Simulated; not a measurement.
One stationary structure of Hf. Level of theory: PBEsol (plane waves to 420 eV, PAW, scalar-relativistic).

```cif
data_Hf2
_chemical_formula_sum 'Hf2'
_space_group_name_H-M_alt 'P 1'
_space_group_IT_number 1
_cell_length_a 3.15909
_cell_length_b 3.15909
_cell_length_c 4.99989
_cell_angle_alpha 90.000
_cell_angle_beta 90.000
_cell_angle_gamma 120.000
loop_
_space_group_symop_operation_xyz
  'x, y, z'
loop_
_atom_site_label
_atom_site_type_symbol
_atom_site_fract_x
_atom_site_fract_y
_atom_site_fract_z
_atom_site_occupancy
Hf1 Hf 0.33333 0.66667 0.75000 1
Hf2 Hf 0.66667 0.33333 0.25000 1
```

Problem. Find the space group and the Wyckoff positions (tolerance 0.01 Å).

Solution. Space group P6₃/mmc (No. 194); a = 3.1591 Å, b = 3.1591 Å, c = 4.9999 Å, α = 90.00°, β = 90.00°, γ = 120.00°

```tsv
atom	site	symmetry	x	y	z
Hf	2d	-6m2	0.6667	0.3333	0.2500
```

This is the hcp (Mg type).

Problem. Give the shortest distances between elements (the closest pairs, up to four, under 3.6 Å).

Solution. Hf–Hf 3.09 Å.

```yaml
volume_per_atom: 21.61 Å³
band_gap: no gap (metallic)
Density of states at the Fermi level: about 0.70 states/eV/atom (0.05 eV Fermi–Dirac broadening, 17×17×9 k-mesh)
```

No spin polarisation in the result.

The run could not lose the symmetry of its start.

It was reached from a disturbed copy of a I4/mmm (No. 139) cell (AFLOW prototype A_tI2_139_a (A_a)), against which it lies -0.13 eV/atom.
